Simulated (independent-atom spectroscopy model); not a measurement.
**X-ray reflectivity of ZrN / Co / Cr / InP**

Simulated: specular X-ray reflectivity by Parratt recursion with Névot-Croce roughness and Henke factors; no beam divergence or background; θ is the grazing angle of incidence, not 2θ. Photon energy 6930.3 eV; layers from the top.

| layer | density (g/cm³) | thickness (nm) | roughness of its top (nm) |
| --- | --- | --- | --- |
| ZrN | 6.95 | 4.81 | 0.88 |
| Co | 8.2 | 12.2 | 0.58 |
| Cr | 6.2 | 4.24 | 0.41 |
| InP | 4.81 | substrate | 0.14 |

```tsv
θ (°)	log₁₀ R
0.1	-0.01
0.15	-0.02
0.2	-0.03
0.25	-0.04
0.3	-0.05
0.35	-0.07
0.4	-0.12
0.45	-0.30
0.5	-1.35
0.55	-1.56
0.6	-1.54
0.65	-2.07
0.7	-2.52
0.75	-2.39
0.8	-2.44
0.85	-2.53
0.9	-2.60
0.95	-2.80
1	-3.23
1.05	-3.32
1.1	-3.02
1.15	-2.97
1.2	-3.22
1.25	-3.98
1.3	-4.66
1.35	-3.71
1.4	-3.57
1.45	-3.79
1.5	-4.45
1.55	-4.95
1.6	-4.35
1.65	-4.28
1.7	-4.61
1.75	-5.62
1.8	-5.61
1.85	-5.05
1.9	-5.13
1.95	-5.58
2	-5.60
2.05	-5.28
2.1	-5.30
2.15	-5.72
2.2	-6.14
2.25	-5.50
2.3	-5.21
2.35	-5.17
2.4	-5.27
2.45	-5.39
2.5	-5.42
2.55	-5.41
2.6	-5.44
2.65	-5.51
2.7	-5.57
2.75	-5.63
2.8	-5.74
2.85	-5.91
2.9	-6.12
2.95	-6.25
3	-6.30
3.05	-6.39
```

The reflectivity stays below one half from 0.45° on. Away from its ends the grid shows 8 minima deeper than 0.02 in log₁₀ R, and log₁₀ R is -6.4 at 3.05°.
